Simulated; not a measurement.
The relaxed structure here is a generated cell of Ba: the first start was made by placing the elements on the sites of a structure type, and the end was not matched to a known phase here, so it may be hypothetical. Known forms of Ba include space group No. 229.

A relaxed structure of Ba. These are r2SCAN (plane waves to 500 eV, PAW, scalar-relativistic) values and carry that method's errors.

```xyz
2
Lattice="0.0000 3.7847 3.7847 3.7847 0.0000 3.7847 3.7847 3.7847 0.0000" Properties=species:S:1:pos:R:3 pbc="T T T"
Ba     5.6771     5.6771     5.6771
Ba     3.7847     3.7847     3.7847
```

Q: Find the space group and the Wyckoff positions (tolerance 0.01 Å).

A: Space group Fd-3m, origin choice 1 (No. 227); a = 7.569 Å, b = 7.569 Å, c = 7.569 Å, α = 90.00°, β = 90.00°, γ = 90.00°

```csv
atom,site,symmetry,x,y,z
Ba,8a,-43m,0.0000,0.0000,0.0000
```

This is the diamond type.

Q: Give the shortest distances between elements (the closest pairs, up to four, under 3.6 Å).

A: Ba–Ba 3.28 Å.

| Quantity | Value |
|---|---|
| Volume per atom | 54.21 Å³ |
| Density | 4.21 g/cm³ |
| Band gap | zero (metallic) |
| Density of states at the Fermi level | about 0.80 states/eV/atom (0.05 eV Fermi–Dirac broadening, 11×11×11 k-mesh) |

No spin polarisation in the result.

The run could not lower the symmetry of its start; a shaken copy of this end point relaxes with r2SCAN to I4/mmm (No. 139) at a tolerance of 0.01 Å, Im-3m (No. 229) at 0.1 Å, 0.86 eV/atom lower.
